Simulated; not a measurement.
Input file of a DFT run on AcBi with the program:

```yaml
crystal:
  lattice:
    - [5.2651847296, 0.0, 0.0]
    - [-2.6325923648, 4.5597837315, 0.0]
    - [0.0, 0.0, 7.3383784958]
  atoms:
    - { symbol: Ac, position: [0.3333333333, 0.6666666667, 0.25] }
    - { symbol: Ac, position: [0.6666666667, 0.3333333333, 0.75] }
    - { symbol: Bi, position: [0.0, 0.0, 0.0] }
    - { symbol: Bi, position: [0.0, 0.0, 0.5] }
basis:
  ecutwfc: 600
  ecutrho_ratio: 5
kpoints:
  mp_grid: { grid: [4, 4, 4] }
hamiltonian:
  xc: pbesol
scf:
  occupations: { method: gaussian, width: 0.05 }
output:
  forces: true
  stress: true
  eigenvalues: true
relax:
  f_tol: 0.04
  max_steps: 40
  cell: { stress_tol: 0.4, fix: [volume] }
```

The structure was built from a prototype; whether the compound forms in it isn't claimed.

**Question.** Before reading the output: what should come out?

**Answer.** Energy lowered by 62.9 meV/atom, pressure -4.3 GPa, gap on the mesh zero (metallic) (PBEsol, scalar-relativistic).

What the program printed, in part:

```
Pseudopotentials: kind: paw
Pseudopotential: Ac, paw, valence charge 21, recommended cutoff 590 eV (normal), Ac.paw
Pseudopotential: Bi, paw, valence charge 15, recommended cutoff 420 eV (normal), Bi.paw
Crystal: 4 atoms, lattice volume = 176.181 Å³
Basis set: ecut = 600 eV, 5933 PW (Γ), exchange–correlation on 96×96×144 points (8 copies of the dense FFT grid, shifted against one another)
Bands: 44, of which v1, the nominal top of the filled ones, is band 36 counted from 1 (35 counted from 0)
Symmetry: 24 space group operations
Space group: P63/mmc (ITA 194), of the structure as read, at distance tolerance 5.6e-5 Å
k-points: 12 of 64
Initial density: superposition of atomic densities (chi_scale 0.1, normalization cell, long waves kept (reshape's long-wave potential 0.00 eV rms))
Initial wavefunctions: pseudopotential atomic-orbital guess
Functional: x = pbesol(κ = 0.804, μ = 0.12346), c = pbesol(β = 0.046)
```

```
SCF iter   1: F=—  HF=-56205.690036 eV  |F-HF|=—  |Δ(HF+E_count)|=         —  Δρ=3.59e-2  dr2=5.13e0  ethr=3.10e-3  ⟨swp⟩=16.2  Hψ=3005  notcnv=0
SCF iter   2: F=—  HF=-56204.116568 eV  |F-HF|=—  |Δ(HF+E_count)|=    1.57e0  Δρ=1.47e-2  dr2=7.35e-1  ethr=3.10e-3  ⟨swp⟩=4.2  Hψ=1097  notcnv=0  defer=28
SCF iter   3: F=—  HF=-56203.908827 eV  |F-HF|=—  |Δ(HF+E_count)|=   2.08e-1  Δρ=5.14e-3  dr2=8.17e-2  ethr=1.02e-3  ⟨swp⟩=4.6  Hψ=1068  notcnv=0  defer=28
SCF iter   4: F=—  HF=-56203.891223 eV  |F-HF|=—  |Δ(HF+E_count)|=   1.76e-2  Δρ=1.69e-3  dr2=1.14e-2  ethr=1.14e-4  ⟨swp⟩=2.7  Hψ=697  notcnv=0  defer=25
SCF iter   5: F=—  HF=-56203.889686 eV  |F-HF|=—  |Δ(HF+E_count)|=   1.54e-3  Δρ=5.59e-4  dr2=1.28e-3  ethr=1.59e-5  ⟨swp⟩=2.3  Hψ=657  notcnv=0  defer=25
SCF iter   6: F=—  HF=-56203.889628 eV  |F-HF|=—  |Δ(HF+E_count)|=   5.81e-5  Δρ=1.93e-4  dr2=1.01e-4  ethr=1.78e-6  ⟨swp⟩=2.2  Hψ=610  notcnv=0  defer=25
SCF iter   7: F=—  HF=-56203.889646 eV  |F-HF|=—  |Δ(HF+E_count)|=   1.81e-5  Δρ=5.20e-5  dr2=5.79e-6  ethr=1.40e-7  ⟨swp⟩=2.7  Hψ=828  notcnv=0  defer=25
SCF iter   8: F=—  HF=-56203.889528 eV  |F-HF|=—  |Δ(HF+E_count)|=   1.18e-4  Δρ=1.25e-5  dr2=7.93e-7  ethr=8.04e-9  ⟨swp⟩=2.0  Hψ=811  notcnv=0  defer=25
SCF iter   9: F=-56203.889528 eV  HF=-56203.889528 eV  |F-HF|=4.05e-9  |Δ(HF+E_count)|=   1.25e-7  Δρ=3.06e-6  dr2=3.41e-8  ethr=1.39e-10  ⟨swp⟩=17.6  Hψ=3555  notcnv=0
SCF 1 converged in 9 iterations: F = -56203.889528 eV  dr2 = 3.41e-8
...
SCF 2 converged in 6 iterations: F = -56204.053199 eV  dr2 = 3.22e-8
SCF 3 converged in 6 iterations: F = -56204.110210 eV  dr2 = 2.50e-7
SCF 4 converged in 7 iterations: F = -56204.140571 eV  dr2 = 2.85e-8
...
SCF iter   6: F=—  HF=-56204.141006 eV  |F-HF|=—  |Δ(HF+E_count)|=   2.15e-5  Δρ=8.52e-6  dr2=3.22e-7  ethr=1.01e-8  ⟨swp⟩=2.3  Hψ=835  notcnv=0
SCF iter   7: F=—  HF=-56204.141143 eV  |F-HF|=—  |Δ(HF+E_count)|=   1.37e-4  Δρ=2.84e-6  dr2=3.67e-8  ethr=4.47e-10  ⟨swp⟩=1.8  Hψ=599  notcnv=0
SCF iter   8: F=-56204.141143 eV  HF=-56204.141143 eV  |F-HF|=9.46e-11  |Δ(HF+E_count)|=   4.92e-9  Δρ=4.37e-7  dr2=1.91e-10  ethr=3.56e-12  ⟨swp⟩=7.1  Hψ=2865  notcnv=0
SCF 5 converged in 8 iterations: F = -56204.141143 eV  dr2 = 1.91e-10
```

```
SCF converged after 8 iterations
Free energy (F): -56204.141143 eV
E sigma→0 (E₀):  -56204.138979 eV
Entropy (-TS):   -0.004327 eV (-1.082 meV/atom)
Fermi energy:    9.985195 eV
--- Per-component energies (eV) ---
  E_band       = -1618.663433
  E_kinetic    = 1394.393085
  E_local      = -10534.987476  (includes V_loc(G=0)·N_el)
  E_nonlocal   = 2385.611746
  E_hartree    = 3658.400909
  E_xc         = -1523.208093
  E_vxc        = -730.016106  (∫ρ·V_xc dr)
  E_paw        = -43978.575044  (= ΣΔE_a)
  E_vpaw       = -1450.467362  (= ΣTr[D̂ρ^β])
  E_aug_tail   = 0.001410  (compensation charges beyond the density's cutoff)
  E_ewald      = -7606.428475
  E_core_change = 0.655122  (= ΣΔE_core)
  E_smearing   = -0.004327  (= −TS)
--- Forces (eV/Å), atoms counted from 1 ---
  atom   1  Ac     0.00000000     0.00000000     0.00000000
  atom   2  Ac     0.00000000     0.00000000     0.00000000
  atom   3  Bi     0.00000000     0.00000000     0.00000000
  atom   4  Bi     0.00000000     0.00000000     0.00000000
--- Stress (GPa, compression-positive) ---
       -4.277974       0.000000       0.000000
        0.000000      -4.277974       0.000000
        0.000000       0.000000      -4.281890
  P = ⅓ Tr σ = -4.2793 GPa (-42.793 kbar)
--- Band table (eV; the first three rows and the last of 12) ---
  k-point 0: bands = ["-65.3175", "-65.3175", "-65.3175", "-65.3175", "-65.3123", "-65.3123", "-65.3014", "-65.3014", "-65.3014", "-65.3014", "-26.0860", "-26.0828", "-11.9075", "-11.9075", "-11.8960", "-11.8960", "-11.8831", "-11.8606", "-11.8598", "-11.8598", "-11.8574", "-11.8574", "-5.8847", "-5.6546", "-5.6546", "-5.6436", "-5.6420", "-5.6420", "-0.6256", "0.3123", "6.1678", "8.6620", "8.6620", "9.2347", "9.2347", "10.1556", "10.3461", "10.5979", "11.0964", "11.0964", "11.5390", "11.5390", "11.8807", "13.3930"]
  k-point 1: bands = ["-65.3175", "-65.3175", "-65.3175", "-65.3175", "-65.3123", "-65.3123", "-65.3014", "-65.3014", "-65.3014", "-65.3014", "-26.0855", "-26.0833", "-11.9058", "-11.9058", "-11.8977", "-11.8977", "-11.8798", "-11.8639", "-11.8594", "-11.8594", "-11.8578", "-11.8578", "-5.8519", "-5.6816", "-5.6527", "-5.6527", "-5.6439", "-5.6439", "-0.5030", "0.1549", "6.5310", "8.7061", "8.7061", "8.8276", "9.0868", "9.0868", "10.6048", "11.4352", "11.4352", "11.7312", "11.7375", "11.7375", "11.9956", "12.2272"]
  k-point 2: bands = ["-65.3175", "-65.3175", "-65.3175", "-65.3175", "-65.3123", "-65.3123", "-65.3014", "-65.3014", "-65.3014", "-65.3014", "-26.0844", "-26.0844", "-11.9017", "-11.9017", "-11.9017", "-11.9017", "-11.8718", "-11.8718", "-11.8586", "-11.8586", "-11.8586", "-11.8586", "-5.7693", "-5.7693", "-5.6483", "-5.6483", "-5.6483", "-5.6483", "-0.1908", "-0.1908", "7.4943", "7.4943", "8.8524", "8.8524", "8.8524", "8.8524", "11.2222", "11.2222", "12.0699", "12.0699", "12.0699", "12.0699", "12.2122", "12.2122"]
  k-point 11: bands = ["-65.3175", "-65.3175", "-65.3175", "-65.3175", "-65.3123", "-65.3123", "-65.3014", "-65.3014", "-65.3014", "-65.3014", "-26.0810", "-26.0810", "-11.9049", "-11.9049", "-11.8981", "-11.8981", "-11.8696", "-11.8696", "-11.8579", "-11.8579", "-11.8558", "-11.8558", "-5.8368", "-5.8368", "-5.7410", "-5.7410", "-5.6556", "-5.6556", "0.0198", "0.0198", "7.2737", "7.2737", "8.2500", "8.2500", "8.6217", "8.6217", "10.8794", "10.8794", "12.4483", "12.4483", "12.6363", "12.6363", "13.2612", "13.2612"]
--- Relaxed structure (4 steps of the walk, 4 accepted, 1 SCFs on fresh bases) ---
  F+E_penalty+E_count = -56204.14114303 eV   max|allowed force component| = 5.089e-17 eV/Å   (the final SCF, on the basis selected at the relaxed cell)
  cell:  # Å, volume = 176.1806 Å³
    - [4.90251, 0.0, 0.0]
    - [-2.45126, 4.24570, 0.0]
    - [0.0, 0.0, 8.46427]
  atoms:
    - { symbol: Ac, position: [0.33333, 0.66667, 0.25] }
    - { symbol: Ac, position: [0.66667, 0.33333, 0.75] }
    - { symbol: Bi, position: [0.00000, 0.00000, 0.00000] }
    - { symbol: Bi, position: [0.00000, 0.00000, 0.5] }
```

Absolute energies hang on the potentials; compare differences alone.

These numbers lack spin–orbit coupling. The k-mesh is coarse, so small energy differences aren't converged.

The PBEsol fixed-volume relaxation behind this (4 atoms in its input) took 1.7 min of wall time on 4 threads (processor not recorded). The program was a development build.
